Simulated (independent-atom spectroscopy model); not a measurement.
## EuAgP: electron backscattering and penetration

Material: EuAgP, density 7.167 g/cm³ (from a cell in the Crystallography Open Database). Monte Carlo simulation with 6000 electron tracks, free-atom Dirac elastic cross sections and the Joy-Luo stopping power; no straggling, secondaries or channelling.

Input settings:

```yaml
task: "sem"
elements: ["Eu", "Ag", "P"]
counts: [1, 1, 1]
density: 7.167   # g/cm^3
beam_energy: [3, 5, 50]   # keV
tilt: 0   # deg
```

Beam tilt 0° from the normal.

| beam (keV) | backscatter coefficient | mean exit energy / beam energy | depth holding 99 % of tracks (nm) | median deposition depth (nm) | radius holding 90 % of exits (nm) |
| --- | --- | --- | --- | --- | --- |
| 3 | 0.37 | 0.72 | 77 | 22 | 34 |
| 5 | 0.39 | 0.73 | 150 | 45 | 74 |
| 50 | 0.40 | 0.74 | 5800 | 1700 | 3100 |

Run: 1.9 s of CPU time on 1 thread of Intel(R) Xeon(R) Processor @ 2.60GHz (shared host), peak memory 0.87 GiB.
